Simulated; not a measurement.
Profile along the O–Ba line in BaO (rock salt)

BaO (rock salt)

```cif
data_Ba4O4
_chemical_formula_sum 'O4 Ba4'
_space_group_name_H-M_alt 'Fm-3m'
_space_group_IT_number 225
_space_group_name_Hall '-F 4 2 3'
_cell_length_a 5.54400
_cell_length_b 5.54400
_cell_length_c 5.54400
_cell_angle_alpha 90.000
_cell_angle_beta 90.000
_cell_angle_gamma 90.000
loop_
_atom_site_label
_atom_site_type_symbol
_atom_site_symmetry_multiplicity
_atom_site_Wyckoff_symbol
_atom_site_fract_x
_atom_site_fract_y
_atom_site_fract_z
_atom_site_occupancy
O1 O 4 a 0.00000 0.00000 0.00000 1
Ba1 Ba 4 b 0.50000 0.50000 0.50000 1
```
(The calculation used a cell of 2 atoms; values per cell refer to that cell.)

Fields along a shortest O–Ba line of a {110} plane (2.77 Å), from O to Ba, interpolated on the slice's grid (step about 0.2 Å). The numbers are results of r2SCAN (plane waves to 500 eV, PAW, scalar-relativistic), not measurements. k mesh 10×10×10. Near the nuclei the fields are pseudised (PAW); where an atom keeps semicore shells as valence, they peak there. BaO was relaxed with its symmetry unable to fall.

```tsv
distance from O (Å)	valence electron density (e/Å³)	electron localisation function
0.00	7.51	x
0.14	7.17	x
0.28	5.97	x
0.42	4.15	x
0.55	2.38	0.81
0.69	1.24	0.81
0.83	0.67	0.74
0.97	0.39	0.54
1.11	0.25	0.26
1.25	0.21	0.12
1.39	0.22	0.13
1.52	0.33	0.40
1.66	0.53	0.68
1.80	0.85	0.82
1.94	1.18	0.85
2.08	1.38	0.80
2.22	1.29	0.55
2.35	0.94	x
2.49	0.54	x
2.63	0.27	x
2.77	0.19	x
```

x: too close to a nucleus for the ELF to mean much.

Density on the O–Ba line (2.77 Å) at its density minimum, 1.2 Å from O: 0.21 e/Å³. ELF at that point: 0.1. Character of the O–Ba contact (rough rule: ELF there above 0.7 covalent, below 0.2 ionic, polar between): closed-shell (ionic).
